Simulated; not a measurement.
The cell whose phonons are given is a generated cell of Pt: the first start was made by placing the elements on the sites of a structure type, and the end was not matched to a known phase here, so it may be hypothetical. Known forms of Pt include space group No. 225.

Phonons of a relaxed structure of Pt by density-functional perturbation theory (low response-accuracy setting, no LO–TO term) at Γ and zone-boundary points with q components 0 or ½ of the primitive reciprocal vectors. These are PBEsol (plane waves to 420 eV, PAW, scalar-relativistic) values and carry that method's errors. Γ-centred k-mesh 16×16×4, Fermi–Dirac smearing 0.05 eV. The values are rounded to 5 cm⁻¹; in metals and narrow-gap cells they move by 10 % and more with mesh and smearing.

```
Pt
1.0
    2.70831     0.00000     0.00000
   -1.35416     2.34547     0.00000
    0.00000     0.00000     9.83348
Pt
4
Direct
  0.33333   0.66667   0.11871
  0.66667   0.33333   0.61871
  0.66667   0.33333   0.88129
  0.33333   0.66667   0.38129
```

Space group P6₃/mmc (No. 194).

| q | wavenumbers (cm⁻¹; i marks imaginary) |
|---|---|
| Γ | 0 (×3), 5 (×2), 20 (×2), 35 (×2), 130, 150, 200 |
| M (½, 0, 0) | 70, 100 (×3), 110, 115, 145, 160, 180 (×2), 185, 190 |
| A (0, 0, ½) | 5 (×4), 35 (×4), 75 (×2), 185 (×2) |
| L (½, 0, ½) | 75 (×2), 95 (×2), 110 (×2), 155 (×2), 175 (×2), 190 (×2) |

No instability shows at these points (nothing beyond 15i cm⁻¹, the threshold used here). The modes at 5 cm⁻¹ at Γ and A are too close to zero for this mesh and accuracy to settle whether they are real or imaginary, and other wavevectors were not sampled, so this does not prove stability.

The calculation was run without spin polarisation.
